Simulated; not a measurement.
Given:

FeAgO₂:
```xyz
4
Lattice="1.4057 0.8116 6.3025 -1.4057 0.8116 6.3025 0.0000 -1.6232 6.3025" Properties=species:S:1:pos:R:3 pbc="T T T"
Fe     0.0000     0.0000     9.4537
Ag     0.0000     0.0000     0.0000
O      0.0000     0.0000    16.7509
O      0.0000     0.0000     2.1565
```
The run is spin-polarised, with iron in a low-spin state (about 1 μB); directions of the spins, atom by atom: ↓ 0 0 0.

This is the PBEsol-relaxed structure.

### Question
All from PBEsol (plane waves, PAW), unless another level is named. Estimate the electronic character.

### Answer
metallic (no gap).

### Question
What about the formation energy from the elements (no fitted shifts)?

### Answer
-0.86 eV/atom.

### Question
Predict the density of states at the Fermi level.

### Answer
1.0 states/eV per atom (mean over ±0.08 eV).

Space group R-3m. The first step of the workflow began from a Materials Project structure, measured or hypothetical; the Crystallography Open Database files this formula in space group No. 166, but the cells were not matched. Whether it is the stable phase at ambient conditions was not checked. The PBEsol relaxation kept the symmetry of its start; whether a distortion lowers the energy is not shown. Magnetic state: ferromagnetic, chosen from 5 collinear starts compared on coarse meshes (ties went to the first, and starts can fall back to one state), all with low-spin iron. High-spin iron was not among them, though the real compound has high-spin Fe³⁺ and orders antiferromagnetically at low temperature; the cell, formation energy and density of states here belong to the low-spin state. No Hubbard U is applied. The real compound is a semiconductor; the missing gap comes with the low-spin ferromagnetic state and a semilocal functional without U. The references are the lowest solids computed at this level, not always the standard phases (solids in place of the gases). Spin–orbit coupling is left out wherever it is not named.

Potentials: the later of the program's two PAW sets.
